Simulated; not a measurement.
ZrTa (Pmma), relaxed and computed with several functionals (plane waves, PAW).

```tsv
functional	a (Å)	c (Å)	V (Å³/atom)	ΔH_f (eV/atom)	B₀ by P(V) fit (GPa)
PBE	4.693	4.960	20.71	0.15	119
r²SCAN	4.657	4.971	20.66	0.17	122
PBEsol	4.648	4.894	19.90	0.16	127
```

Typed or built starts, not in the databases checked: ZrTa, Pmma (Ta on 2e, Zr on 2f). All cells were relaxed under the symmetry of their starts (and spin orders); stability against distortions was not tested throughout. Rows with no word on spin ran without spin polarisation. Scalar-relativistic: spin–orbit coupling is off unless named, which matters more the heavier the elements.

Potentials: the earlier of the program's two PAW sets. The files were generated under PBE; for other functionals the program regenerates the frozen cores, and for LDA and PBEsol the local potential too.

The program is a plane-wave DFT code.

Formation energies count from the lowest solids of the elements computed at the same level, not from gases.
